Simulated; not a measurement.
A generator proposed this cell of ScZn.

```
Sc Zn
1.0
     0.00000    2.80522    2.80522
     2.80522    0.00000    2.80522
     2.80522    2.80522    0.00000
Sc Zn
1 1
Direct
  0.50000 0.50000 0.50000
  0.00000 0.00000 0.00000
```

These are results of DFT PBE, scalar-relativistic, plane waves, PAW, not measurements. Cutoff 420 eV; k points 6×6×6 on the computed 2-atom cell (Γ-centred); Gaussian smearing, width 0.10 eV; no spin polarisation.

Formation energies are uncorrected and refer to the elements' standard structures at the same level.

Question: How far from equilibrium is it?

Answer: The pressure is -1.9 GPa (it wants to contract), the largest force is 0.00 eV/Å (symmetry fixes the atoms), and the energy is 0.00 eV/atom against the elements. The shortest distance is 2.81 Å.

Question: How much does it gain on relaxing, and where does it end?

Answer: Relaxing gains under 0.1 eV/atom (the start's value is from the coarse mesh, so the gain is rough) in 4 ionic steps and ends at −0.01 eV/atom on the finer mesh. The symmetry stays Fm-3m (No. 225). The end has the rock salt type. The volume per atom shrinks by 3.1 %, from 22.1 to 21.4 Å³. The shortest distance goes from 2.81 Å (Sc–Zn) to 2.78 Å (Sc–Zn). Conventional cell: a = 5.552 Å. Sc has 6 Zn at 2.78 Å; Zn is surrounded by 6 Sc at 2.78 Å.

The last run used an 18×18×18 mesh for its 2-atom cell and Gaussian smearing of 0.10 eV. For metals, differences of a few meV/atom aren't resolved. The relaxation can't lower the symmetry of the start. A structure relaxed within its symmetry needn't be a true minimum.

Wall times with 2 atoms in the input, where recorded: PBE single point (2 runs), 0.76 to 2.4 s each; PBE cell relaxation, 27 s. They ran on one thread of Arm Neoverse V2. Launch command: `dft run input.yaml --threads 1 --pin off --max-ram 2048MiB --backend cpu --events-out ev --progress --plain --runs-dir out`. This isn't a like-for-like benchmark. The hosts were shared, so the times are rough. The program was a development build.
